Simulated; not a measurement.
According to DFT-r²SCAN+D4 with PAW potentials, AlN in the rock salt structure (Fm-3m) relaxes to a = 4.025 Å. Al has 6 nearest neighbours from 2.01 Å (octahedral); N has 6 nearest neighbours from 2.01 Å (octahedral). Against the elements it lies at -147 kJ/mol-atom, with no fitted shifts.

The Kohn–Sham gap is 5.61 eV (indirect). The valence maximum lies at Γ and the conduction minimum at X (3 equivalent valleys). HSE06 on the same cell gives 6.18 eV. Electrons at the band edge weigh 0.34, 0.34, 0.57 mₑ (principal values).

The bulk modulus is 281 GPa. The relaxed-ion elastic constants in GPa are C11 = 484, C12 = 180, C44 = 344. The elastic constants imply a Debye temperature near 1250 K. Bader charges are Al +2.54, N -2.54 e.

This is a known high-pressure phase of the composition, computed here at zero pressure and temperature. Symmetry was held in the r²SCAN+D4 relaxation; whether a distortion lowers the energy is not shown. The volume moved by -38 % from the start of the relaxation. The references are the lowest solids computed at this level, not always the standard phases (solids in place of the gases).

Potentials: the earlier of the program's two PAW sets. The files were generated under PBE; for other functionals the program regenerates the frozen cores, and for LDA and PBEsol the local potential too.
